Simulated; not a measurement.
Input file for the program:

Input:
```yaml
crystal:
  lattice:
    - [4.1051905108, 0.0, 0.0]
    - [0.0, 4.1051905108, 0.0]
    - [0.0, 0.0, 4.1051905108]
  atoms:
    - { symbol: Al, position: [0.0, 0.5, 0.5] }
    - { symbol: Al, position: [0.5, 0.5, 0.0] }
    - { symbol: Al, position: [0.5, 0.0, 0.5] }
    - { symbol: Sc, position: [0.0, 0.0, 0.0] }
kpoints:
  mp_grid: { grid: [10, 10, 10] }
  band_path:
    path:
      - [[0.0, 0.0, 0.0], [0.0, 0.5, 0.0], [0.5, 0.5, 0.0], [0.0, 0.0, 0.0], [0.5, 0.5, 0.5], [0.0, 0.5, 0.0]]  # Γ-X-M-Γ-R-X
      - [[0.5, 0.5, 0.5], [0.5, 0.5, 0.0]]  # R-M
    npoints: 18
basis: { xc_grid: 2 }
hamiltonian:
  xc: pbe
  pseudopotentials: { kind: paw }
scf:
  n_extra_bands: 8
  convergence: { dr2_threshold: 0.0000000001 }
  occupations: { method: gaussian, width: 0.1 }
checkpoint: { write: metal.run }
output:
  forces: true
  stress: true
  eigenvalues: true
  cutoff_correction: 700 eV
  dos:
    e_range: [-15.0, 12.0]
    de: 0.05
    nscf_kmesh: { grid: [15, 15, 15] }
    projected: { site_lists: { cell: [Al, Sc] } }
```

Output (shortened):

```
Pseudopotential: Al, paw, valence charge 3
Pseudopotential: Sc, paw, valence charge 11
Functional definition: PBE
Crystal: 4 atoms, lattice volume = 69.183 Å³
Basis set: ecut = 420 eV, 1357 PW (Γ), exchange–correlation on 60×60×60 points (8 copies of the dense FFT grid, shifted against one another)
Bands: 18, of which v1, the nominal top of the filled ones, is band 10 counted from 1 (9 counted from 0)
Symmetry: 48 space group operations
Space group: Pm-3m (ITA 221), of the structure as read, at distance tolerance 4.1e-5 Å
k-points: 56 of 1000
SCF iter   1: F=—  HF=-3750.139342 eV  |F-HF|=—  |Δ(HF+E_count)|=         —  Δρ=2.77e-3  dr2=1.55e-2  ethr=1.77e-3  ⟨swp⟩=5.7  Hψ=5626  notcnv=0  defer=4
preconditioner: auto → Kerker (q_TF=auto, 2.219 Å⁻¹)
SCF iter   2: F=—  HF=-3750.136511 eV  |F-HF|=—  |Δ(HF+E_count)|=   2.83e-3  Δρ=1.44e-3  dr2=3.09e-3  ethr=7.74e-5  ⟨swp⟩=1.0  Hψ=1456  notcnv=0  defer=6
SCF iter   3: F=—  HF=-3750.135799 eV  |F-HF|=—  |Δ(HF+E_count)|=   7.12e-4  Δρ=5.76e-4  dr2=5.74e-4  ethr=1.55e-5  ⟨swp⟩=2.0  Hψ=1213  notcnv=0  defer=6
SCF iter   4: F=—  HF=-3750.135650 eV  |F-HF|=—  |Δ(HF+E_count)|=   1.50e-4  Δρ=1.00e-4  dr2=7.24e-6  ethr=2.87e-6  ⟨swp⟩=2.4  Hψ=1210  notcnv=0  defer=6
SCF iter   5: F=—  HF=-3750.135708 eV  |F-HF|=—  |Δ(HF+E_count)|=   5.79e-5  Δρ=1.87e-5  dr2=1.55e-7  ethr=3.62e-8  ⟨swp⟩=2.2  Hψ=1207  notcnv=0  defer=6
SCF iter   6: F=—  HF=-3750.135705 eV  |F-HF|=—  |Δ(HF+E_count)|=   2.02e-6  Δρ=2.08e-6  dr2=1.55e-9  ethr=7.77e-10  ⟨swp⟩=2.3  Hψ=1448  notcnv=0  defer=6
SCF iter   7: F=—  HF=-3750.135705 eV  |F-HF|=—  |Δ(HF+E_count)|=  9.33e-10  Δρ=4.37e-7  dr2=1.89e-10  ethr=1.00e-12  ⟨swp⟩=7.7  Hψ=4361  notcnv=0
SCF iter   8: F=-3750.135705 eV  HF=-3750.135705 eV  |F-HF|=9.09e-13  |Δ(HF+E_count)|=  2.41e-11  Δρ=5.03e-8  dr2=1.94e-12  ethr=1.00e-12  ⟨swp⟩=3.2  Hψ=2381  notcnv=0
SCF 1 converged in 8 iterations: F = -3750.135705 eV  dr2 = 1.94e-12
NSCF: frozen V_eff on 110 k-points
NSCF: frozen V_eff on 120 k-points
SCF converged after 8 iterations
Free energy (F): -3750.135705 eV
Harris-Foulkes:  -3750.135705 eV  (|F-HF|=9.09e-13)
Internal energy: -3750.129414 eV  (E = F + TS)
E sigma→0 (E₀):  -3750.132560 eV
Entropy (-TS):   -0.006291 eV (-1.573 meV/atom)
Estimated correction to a cutoff of 700 eV: -0.002311 eV
Fermi energy:    9.124073 eV
--- Per-component energies (eV) ---
  E_band       = -127.840115
  E_kinetic    = 332.475789
  E_local      = -1011.332120  (includes V_loc(G=0)·N_el)
  E_nonlocal   = 114.674827
  E_hartree    = 391.242307
  E_xc         = -224.831129
  E_vxc        = -217.820318  (∫ρ·V_xc dr)
  E_paw        = -2358.434255  (= ΣΔE_a)
  E_vpaw       = -128.322883  (= ΣTr[D̂ρ^β])
  E_aug_tail   = 0.000003  (compensation charges beyond the density's cutoff)
  E_ewald      = -993.924836
  E_smearing   = -0.006291  (= −TS)
  E_closure    =  0.000000  (closes the sum)
  Σ components = -3750.135705   (vs F -3750.135705, Δ=0.00e0)
  [band-id]    e_kinetic+e_local+e_nonlocal+2·e_hartree+e_vxc+e_vpaw+e_augmentation_tail = -127.840089   (vs E_band -127.840115, Δ=2.61e-5)
--- Forces (eV/Å), atoms counted from 1 ---
  atom   1  Al     0.00000000     0.00000000     0.00000000
  atom   2  Al     0.00000000     0.00000000     0.00000000
  atom   3  Al     0.00000000     0.00000000     0.00000000
  atom   4  Sc     0.00000000     0.00000000     0.00000000
  max |Σ_I F_I| component: 0.0 eV/Å
--- Stress (GPa, compression-positive) ---
       -0.000311       0.000000       0.000000
        0.000000      -0.000311       0.000000
        0.000000       0.000000      -0.000311
  P = ⅓ Tr σ = -0.0003 GPa (-0.003 kbar)
--- Band table (eV; the first three rows and the last of 56) ---
  k-point 0: bands = ["-39.9064", "-18.6038", "-18.6038", "-18.6038", "-0.8463", "6.5047", "6.5047", "7.3021", "7.3021", "7.3021", "10.3669", "10.4069", "10.4069", "10.4069", "13.7890", "13.7890", "14.3332", "14.3332"]
  k-point 1: bands = ["-39.9063", "-18.6067", "-18.6036", "-18.6036", "-0.7552", "5.7286", "6.5772", "7.3149", "7.3149", "7.8349", "10.3511", "10.3511", "10.4354", "10.7464", "13.0092", "13.9047", "14.4050", "14.4050"]
  k-point 2: bands = ["-39.9060", "-18.6144", "-18.6030", "-18.6030", "-0.4848", "4.5802", "6.7886", "7.3471", "7.3471", "8.4689", "10.2325", "10.2325", "10.5125", "11.5320", "11.9694", "14.2710", "14.2710", "14.3417"]
  k-point 55: bands = ["-39.9030", "-18.6260", "-18.6260", "-18.6260", "4.3335", "4.3335", "4.3335", "4.6857", "6.1655", "6.1655", "6.1655", "10.0369", "11.6946", "11.6946", "13.0820", "13.0820", "13.0820", "19.8705"]
```

Cost: about 7 core-seconds (a rough figure) on shared cores.

Symmetry was held in the PBE relaxation. No spin polarisation was allowed.

Potentials: the later of the program's two PAW sets.

The program is a plane-wave DFT code.
